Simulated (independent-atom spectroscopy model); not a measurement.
Model calculation of the specular X-ray reflectivity by Parratt recursion with Névot-Croce roughness and Henke factors; no beam divergence or background; θ is the grazing angle of incidence, not 2θ. Photon energy 6930.3 eV (λ = 1.7890 Å).

Question: A film of C lies on InP (density 4.81 g/cm³, roughness 0.33 nm). What thickness, density and surface roughness give this curve?

(θ (°), log₁₀ R): (0.100, 0.00), (0.150, -0.01), (0.200, -0.01), (0.250, -0.03), (0.300, -0.10), (0.350, -0.65), (0.400, -1.96), (0.450, -2.12), (0.500, -1.97), (0.550, -1.95), (0.600, -2.03), (0.650, -2.17), (0.700, -2.37), (0.750, -2.64), (0.800, -3.01), (0.850, -3.59), (0.900, -4.95), (0.950, -4.34), (1.000, -3.70), (1.050, -3.45), (1.100, -3.35), (1.150, -3.33), (1.200, -3.39), (1.250, -3.52), (1.300, -3.72), (1.350, -4.02), (1.400, -4.49), (1.450, -5.48), (1.500, -5.52), (1.550, -4.69), (1.600, -4.36), (1.650, -4.20), (1.700, -4.15), (1.750, -4.17), (1.800, -4.25), (1.850, -4.40), (1.900, -4.64), (1.950, -5.02), (2.000, -5.70), (2.050, -6.71), (2.100, -5.55), (2.150, -5.12), (2.200, -4.90), (2.250, -4.80), (2.300, -4.79), (2.350, -4.83), (2.400, -4.95), (2.450, -5.14), (2.500, -5.44), (2.550, -5.94)

Answer: The curve was made with thickness 8.94 nm, density 2.18 g/cm³ and roughness 0.27 nm. In a fit the fringe spacing fixes the thickness, the fringe contrast the density (the film is lighter than the substrate, whose critical angle can dominate), and the decay at high angle the roughness. Three successive clear minima on this grid, from 0.9° to 2.05°, give λ/(2Δsin θ) ≈ 8.9 nm without a refraction correction.
